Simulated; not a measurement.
TiPt:
```
TiPt
1.0
    3.18047     0.00000     0.00000
    0.00000     3.18047     0.00000
    0.00000     0.00000     3.18047
Pt Ti
1 1
Cartesian
  0.00000   0.00000   0.00000
  1.59023   1.59023   1.59023
```

Relaxed with PBE (plane waves, PAW). Indices refer to the conventional cell of Pm-3m, a = 3.180 Å, b = 3.180 Å, c = 3.180 Å, α = 90.00°, β = 90.00°, γ = 90.00°.

Task: Simulate the powder diffraction pattern (Cu Kα1, λ = 1.54056 Å; lines above 1 %) up to 2θ = 90°.

Result: Simulated powder pattern, Cu Kα1, λ = 1.54056 Å (kinematic, ideal powder, no thermal factors, no anomalous dispersion; the 30 strongest lines at most, above 1 %, up to 2θ = 90°):

| 2θ (°) | d (Å) | I/Imax (%) | hkl |
|---|---|---|---|
| 28.03 | 3.180 | 47 | (100) |
| 40.06 | 2.249 | 100 | (110) |
| 49.60 | 1.836 | 14 | (111) |
| 57.94 | 1.590 | 17 | (200) |
| 65.58 | 1.422 | 19 | (210) |
| 72.78 | 1.298 | 34 | (211) |
| 86.47 | 1.124 | 11 | (220) |

The workflow started from an entry of the Crystallography Open Database (COD). Whether it is the stable phase at ambient conditions was not checked. The PBE relaxation kept the symmetry of its start; its stability against distortions is not shown here. The run is not spin-polarised. Scalar-relativistic: spin–orbit coupling is off unless named, which matters more the heavier the elements.

Potentials: the later of the program's two PAW sets.
